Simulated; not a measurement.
**From formation energies to a reaction energy: BPd4**

All numbers below come from an electronic-structure code, DFT PBE, scalar-relativistic, plane waves, PAW. All cells share a 420 eV cutoff and Γ-centred k meshes spaced at most about 0.3 Å⁻¹ (about 0.25 or finer for metals, 2π included). No spin polarisation.

Formation energies are uncorrected and refer to the elements' standard structures at the same level.

Temperature and zero-point effects are left out.

A trial structure of BPd4 (reached from: GeF4 type (I-43m); relaxed: space group I-43m (No. 217), a = 5.371 Å) has a formation energy of 0.073 eV/atom. At its composition the lowest mixture among the elements and 6 reference phases computed alike (others may be missing) consists of these:

```json
{"phase": "BPd5 (P2_1/c)", "source": "Materials Project", "ΔE_f (eV/atom)": "-0.223"}
{"phase": "BPd3 (Pnma)", "source": "COD", "ΔE_f (eV/atom)": "-0.262"}
```

Problem. Write the balanced decomposition and find its energy per atom, per formula unit and per mole of formula units.

Solution. Balancing B and Pd gives 2 BPd4 → BPd5 + BPd3. The left side holds 10 atoms, and the products take 6/10 (BPd5) and 4/10 (BPd3) of them. The mixture therefore lies at 6/10 × (-0.223) + 4/10 × (-0.262) = -0.239 eV/atom. The reaction energy is -0.239 − (0.073) = -0.312 eV/atom. Times 5 atoms that is -1.560 eV per BPd4, and times 96.485 it is -151 kJ per mole of BPd4. Decomposition is downhill, so the trial structure is unstable against this mixture.
